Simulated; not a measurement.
A starting guess for BeTe:

```yaml
crystal:
  lattice:
    - [0.00000, 2.79904, 2.79904]
    - [2.79904, 0.00000, 2.79904]
    - [2.79904, 2.79904, 0.00000]
  atoms:
    - { symbol: Te, position: [0.75000, 0.75000, 0.75000] }
    - { symbol: Be, position: [0.00000, 0.00000, 0.00000] }
```

Task: What pressure does r²SCAN (plane waves, PAW) find here?

Result: 2.0 GPa.

Task: Cell and atoms are relaxed under the start's symmetry. What changes?

Result: The volume grows by 3.3 % and the energy changes by -4 meV/atom; space group F-43m. Structure at the end of this first relaxation, on a coarse k-mesh:
```yaml
crystal:
  lattice:
    - [0.00000, 2.82925, 2.82925]
    - [2.82925, 0.00000, 2.82925]
    - [2.82925, 2.82925, 0.00000]
  atoms:
    - { symbol: Te, position: [0.75000, 0.75000, 0.75000] }
    - { symbol: Be, position: [0.00000, 0.00000, 0.00000] }
```

The cell was relaxed with r²SCAN under the symmetry of its start. Scalar-relativistic: spin–orbit coupling is off unless named, which matters more the heavier the elements.

Potentials: the later of the program's two PAW sets.
